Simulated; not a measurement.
According to plane-wave PAW PBE, B in the simple rhombohedral structure (R-3m) relaxes to a = 2.389 Å, c = 3.883 Å. B has 6 nearest neighbours from 1.89 Å (octahedral).

Electronic character: metallic (no gap).

An equation-of-state fit gives a bulk modulus of 233 GPa.

A made-up cell: these elements were put on the sites of a structure type. Its sites differ from those of the usual phase in this space group: another stacking or structure type. The cell was relaxed with PBE under the symmetry of its start; its stability against distortions is not shown here. The volume moved by -34 % from the start of the relaxation.

Potentials: the later of the program's two PAW sets.
